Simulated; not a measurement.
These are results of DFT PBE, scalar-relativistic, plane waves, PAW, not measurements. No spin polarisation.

A search for SrZr2O3 relaxed 30 candidates briefly (structure types from databases with the species swapped, cells proposed by chemical analogy and random cells on Wyckoff sites, of up to 12 atoms; 3 more gave no result) and refined the best few, then tested the leader with random kicks and phonons.

The zero of energy is the elements' standard structures at the same level (O₂ as a molecule); no fitted shifts are applied.

**Question.** Which structure came out lowest?

**Answer.** Space group Immm (No. 71), orthorhombic, a = 3.342 Å, b = 4.372 Å, c = 11.705 Å. Sr is surrounded by 8 O at 2.61–2.75 Å, 2 Sr at 3.34 Å, 8 Zr at 3.48 Å and 2 Zr at 3.72 Å; around Zr lie 3 O at 2.13–2.19 Å, 2 O at 2.40 Å, 6 Zr at 3.18–3.34 Å, 4 Sr at 3.48 Å and 1 Sr at 3.72 Å; around O on a site of symmetry mmm lie 2 Zr at 2.13 Å and 4 Sr at 2.75 Å; O on a site of symmetry mm2 has 2 Zr at 2.19 Å, 2 Zr at 2.40 Å and 2 Sr at 2.61 Å. It came from a cell built on the sites of a database cell of BaMn2O3 (Immm). The next of the refined candidates lies 119 meV/atom higher. Its energy over the elements is −2.53 eV/atom, and it has no gap on the mesh. Its phonons show no imaginary mode at Γ, the only point computed. With its atoms moved at random it came back.

```cif
data_structure
_symmetry_space_group_name_H-M 'P 1'
_symmetry_Int_Tables_number 1
_cell_length_a 6.4671
_cell_length_b 6.4671
_cell_length_c 6.4671
_cell_angle_alpha 150.055
_cell_angle_beta 140.484
_cell_angle_gamma 50.360
_cell_volume 85.51
loop_
_atom_site_label
_atom_site_type_symbol
_atom_site_fract_x
_atom_site_fract_y
_atom_site_fract_z
_atom_site_occupancy
Sr1 Sr 0.50000 0.00000 0.50000 1
Zr1 Zr 0.81820 0.31820 0.50000 1
Zr2 Zr 0.18180 0.68180 0.50000 1
O1 O 0.00000 0.50000 0.50000 1
O2 O 0.32923 0.32923 0.00000 1
O3 O 0.67077 0.67077 0.00000 1
```

It is the lowest that this search found, not a proven ground state; larger cells weren't tried, and a mixture of other phases may lie lower. The runs of the search kept here took about 110 CPU minutes on Intel(R) Xeon(R) 6975P-C (Granite Rapids), a shared host. Some candidate types were left out of the draw beforehand, so a known form may be missing.
